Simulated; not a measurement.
Values for one crystal, relaxed and computed with PBEsol in a plane-wave PAW code; other levels are named.

| Item | Result |
|---|---|
| Volume per atom | 12.00 Å³ |
| Band gap | 2.60 eV (indirect) |
| Bulk modulus (Birch–Murnaghan fit) | 105 GPa |
| Pressure derivative B′ | 2.3 |
| Electron effective mass | 0.58, 2.3, 3.0 mₑ (principal values) |
| HSE06 gap on the PBEsol cell | 4.04 eV |
| Hole effective mass with spin–orbit coupling | 1.9, 4.6, 5.1 mₑ (principal values) |

Pick the material that matches.
(A) Ga2O3, corundum
(B) BaTiO3, Amm2 (Ba on 2a, Ti on 2b, O on 4e, O on 2a)
(C) Nb2O5, C2/c (Nb on 8f, O on 8f, O on 4e, O on 8f)
(D) GdScO3, cubic perovskite

C, Nb2O5, C2/c (Nb on 8f, O on 8f, O on 4e, O on 8f)

The first step of the workflow began from a Materials Project structure, measured or hypothetical; the Crystallography Open Database files this formula in space group No. 15, but the cells were not matched. Whether it is the stable phase at ambient conditions was not checked. Symmetry was held in the PBEsol relaxation; whether a distortion lowers the energy is not shown. No spin polarisation was allowed. Spin–orbit coupling is left out wherever it is not named.

Potentials: the earlier of the program's two PAW sets. The files were generated under PBE; for other functionals the program regenerates the frozen cores, and for LDA and PBEsol the local potential too.
